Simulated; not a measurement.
Values for one crystal, relaxed and computed with plane-wave PAW PBEsol; other levels are named.

Volume per atom: 12.88 Å³
Electronic character: metallic (no gap)
Formation energy from the elements (no fitted shifts): -0.30 eV/atom
Density of states at the Fermi level: 0.42 states/eV per atom (mean over ±0.08 eV)

Problem. Pick the material that matches.
A. Sc2C, P-3m1 (Sc on 2d, C on 1b)
B. ScNiN2, R-3m (Sc on 3b, Ni on 3a, N on 6c)
C. NiSb, NiAs type
D. InCo3N, anti-perovskite

Solution. B, ScNiN2, R-3m (Sc on 3b, Ni on 3a, N on 6c)

The start of the workflow was typed in or built on a structure type; neither database checked (COD, Materials Project) lists it. Its standing as an ambient phase is unchecked. Symmetry was held in the PBEsol relaxation, as lowered by the spin order; its stability against distortions is not shown here. The final state is antiferromagnetic, chosen from 4 collinear starts compared on coarse meshes (ties went to the first, and starts can fall back to one state), not a proven ground state. No Hubbard U is applied. The references are the lowest solids computed at this level, not always the standard phases (solids in place of the gases).

Potentials: the later of the program's two PAW sets.
